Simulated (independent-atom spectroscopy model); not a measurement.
# X-ray reflectivity of HfO₂ / InP

Calculated: specular X-ray reflectivity by Parratt recursion with Névot-Croce roughness and Henke factors; no beam divergence or background; θ is the grazing angle of incidence, not 2θ. Photon energy 6930.3 eV; layers from the top.

| layer | density (g/cm³) | thickness (nm) | roughness of its top (nm) |
| --- | --- | --- | --- |
| HfO₂ | 8.36 | 12 | 0.98 |
| InP | 4.81 | substrate | 0.63 |

```csv
θ (°),log₁₀ R
0.1,-0.02
0.15,-0.03
0.2,-0.04
0.25,-0.05
0.3,-0.07
0.35,-0.12
0.4,-0.23
0.45,-0.44
0.5,-0.82
0.55,-1.40
0.6,-2.04
0.65,-2.05
0.7,-1.94
0.75,-1.99
0.8,-2.17
0.85,-2.50
0.9,-2.99
0.95,-3.54
1,-3.43
1.05,-3.19
1.1,-3.13
1.15,-3.20
1.2,-3.41
1.25,-3.76
1.3,-4.37
1.35,-5.31
1.4,-4.67
1.45,-4.31
1.5,-4.21
1.55,-4.26
1.6,-4.44
1.65,-4.78
1.7,-5.35
1.75,-6.59
1.8,-5.86
1.85,-5.39
1.9,-5.25
1.95,-5.27
2,-5.41
2.05,-5.66
2.1,-6.04
2.15,-6.45
2.2,-6.52
2.25,-6.34
2.3,-6.24
2.35,-6.24
2.4,-6.34
2.45,-6.51
2.5,-6.74
2.55,-6.96
```

The reflectivity stays below one half from 0.45° on. Away from its ends the grid shows 5 minima deeper than 0.02 in log₁₀ R, and log₁₀ R is -7.0 at 2.55°.
